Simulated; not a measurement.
A starting guess for YN:

```xyz
2
Lattice="1.6845 0.9726 2.8831 -1.6845 0.9726 2.8831 0.0000 -1.9452 2.8831" Properties=species:S:1:pos:R:3 pbc="T T T"
Y      0.0000     0.0000     6.5942
N      0.0000     0.0000     2.0551
```

Q: What pressure and largest force component does the unnamed program at the LDA level (PAW) find here?

A: -0.1 GPa and 0.60 eV/Å.

Q: Cell and atoms are relaxed under the start's symmetry. What changes?

A: The volume shrinks by 1.2 % and the energy changes by -45 meV/atom; space group Fm-3m (from R3m). Structure at the end of this first relaxation, on a 9×9×9 k-mesh:
```xyz
2
Lattice="1.7042 0.9839 2.7830 -1.7042 0.9839 2.7830 0.0000 -1.9679 2.7830" Properties=species:S:1:pos:R:3 pbc="T T T"
Y      0.0000     0.0000     6.2622
N      0.0000     0.0000     2.0867
```

The LDA relaxation could raise the symmetry of its start, as it did here, but not lower it. The run is not spin-polarised.

Potentials: the later of the program's two PAW sets.
